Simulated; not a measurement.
# Li4Ga3Si3BrO12: 71Ga nuclear quadrupole resonance

Cell: a Materials Project structure (computed, not necessarily an observed phase), atoms as given.

Space group P-43n (No. 218); a = 8.5544 Å.

| site | Wyckoff | site symmetry | x | y | z |
| --- | --- | --- | --- | --- | --- |
| Li | 8e | .3. | 0.3213 | 0.3213 | 0.6787 |
| Ga | 6c | -4.. | 0.0000 | 0.7500 | 0.5000 |
| Si | 6d | -4.. | 0.0000 | 0.5000 | 0.2500 |
| Br | 2a | 23. | 0.0000 | 0.0000 | 0.0000 |
| O | 24i | 1 | 0.9026 | 0.6271 | 0.6464 |

One atom of each set is listed.

Computed with an electronic-structure code: DFT, PBE, plane waves and PAW, scalar-relativistic, 420 eV cutoff, Γ-centred 3×3×3 k-points, Fermi–Dirac smearing 0.02 eV.

71Ga: I = 3/2, Q = 107.0 mb (year-2017 value). Static lattice, zero field.

Q: Predict the zero-field 71Ga lines of each site.

A: For I = 3/2 there is one line, ν = (|C_Q|/2)(1 + η²/3)^½.

| site | atoms | V_zz (10²¹ V/m²) | C_Q (MHz) | η | line frequencies (MHz) |
| --- | --- | --- | --- | --- | --- |
| Ga | 6 | -0.98 | -2.54 | 0.00 | 1.27 |

Q: And for ⁶⁹Ga (I = 3/2, Q = 171.0 mb) on Ga?

A: C_Q scales with Q to -4.06 MHz, with lines at 2.03 MHz.

An axis of threefold or higher order runs through Ga, so V_zz lies along it and η is zero.

The largest force is 0.4 eV/Å, so the atoms aren't at the calculated equilibrium and relaxing them would move these values.

Run time: the run behind this (46 atoms in its input) needed 1.9 min on one thread of Arm Neoverse V1. Command: `dft run input.yaml --threads 1 --pin off --max-ram 2560MiB --backend cpu --events-out ev --progress --plain --runs-dir out`. The host was shared, and the program was a development build.
